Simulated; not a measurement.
Ge₂H:
```
CELL_PARAMETERS angstrom
      4.06645     0.00000     0.00000
     -2.03323     3.52165     0.00000
      0.00000     0.00000    41.00000
ATOMIC_POSITIONS crystal
  Ge 0.66667 0.33333 0.45067
  Ge 0.00000 0.00000 0.46987
  Ge 0.00000 0.00000 0.53013
  Ge 0.33333 0.66667 0.54933
  H  0.66667 0.33333 0.41268
  H  0.33333 0.66667 0.58732
```
Free-standing layer in the xy plane with vacuum along z and no interaction between images.

In-plane strain on the PBE-relaxed layer, atoms relaxed; PBE (plane waves, PAW). Band edges on the k-mesh, from the upper vacuum level. Strained cells keep their symmetry and size, so buckling under compression is not allowed; words on stability below refer to the unstrained layer.

```csv
strain x / y (%),ΔE (meV/atom),tension xx (N/m),tension yy (N/m),thickness (Å),VBM (eV),CBM (eV)
-4 / -4,28.5,-5.23,-5.23,7.26,-4.23,-3.05
-2 / -2,6.8,-2.38,-2.38,7.21,-4.46,-3.59
-1 / 0,[?],[?],[?],[?],[?],[?]
0 / 0,0.0,0.00,0.00,7.16,-4.64,-4.05
1 / 0,0.6,0.86,0.19,7.15,-4.65,-4.16
2 / 2,[?],[?],[?],[?],[?],[?]
4 / 4,23.2,3.54,3.54,7.08,-4.91,-4.77
```

Problem. Fill in the missing entries.

Solution. 
- -1 / 0, ΔE (meV/atom): 0.7
- -1 / 0, tension xx (N/m): -0.91
- -1 / 0, tension yy (N/m): -0.20
- -1 / 0, thickness (Å): 7.17
- -1 / 0, VBM (eV): -4.56
- -1 / 0, CBM (eV): -3.94
- 2 / 2, ΔE (meV/atom): 6.1
- 2 / 2, tension xx (N/m): 1.96
- 2 / 2, tension yy (N/m): 1.96
- 2 / 2, thickness (Å): 7.12
- 2 / 2, VBM (eV): -4.79
- 2 / 2, CBM (eV): -4.45

Space group P-3m1 (diamond (111) sheet of 2 bilayers). The layer was typed in or built on a layer type; whether it exists free-standing was not checked. The PBE relaxation kept the symmetry of its start; whether a distortion lowers the energy is not shown. Scalar-relativistic: spin–orbit coupling is off unless named, which matters more the heavier the elements.

Potentials: the later of the program's two PAW sets.

Edges and masses are those of Kohn–Sham bands, whose gap is no quasiparticle gap.
